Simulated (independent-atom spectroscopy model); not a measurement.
## X-ray fluorescence of Na₂Ni₂O₅

Material: Na₂Ni₂O₅, density 4.113 g/cm³ (from a DFT-relaxed cell). Calculated with the Sherman equation for a thick sample under monochromatic light: primary fluorescence only, ideal detector. Only a fixed set of main lines is modelled (Kα, Kβ; from Sc Lℓ, Lη, Lα, Lβ1-4,6,15, Lγ1-3; from Gd Mα and Mβ, which are rough), and Siegbahn partners within 80 eV are merged at their weighted mean. Lines under 1 keV or 0.3 % are left out.

Input settings:

```yaml
task: "xrf"
elements: ["Na", "Ni", "O"]
counts: [2, 2, 5]
density: 4.113   # g/cm^3
photon_energy: 15.0   # keV
incidence_angle: 60   # deg
take_off_angle: 40   # deg
```

Conditions: 15 keV photons, incidence 60°, take-off 40° from the surface.

```
energy (keV)  assignment  relative intensity  depth (μm)
       7.472    Ni Kα1,2               100.0          23
       8.265    Ni Kβ1,3                15.9          27
```

The depth is the 1/e sampling depth of each line in this geometry.

No peak is listed for Na, O: its lines are not excited, lie outside the range or fall under the cut.
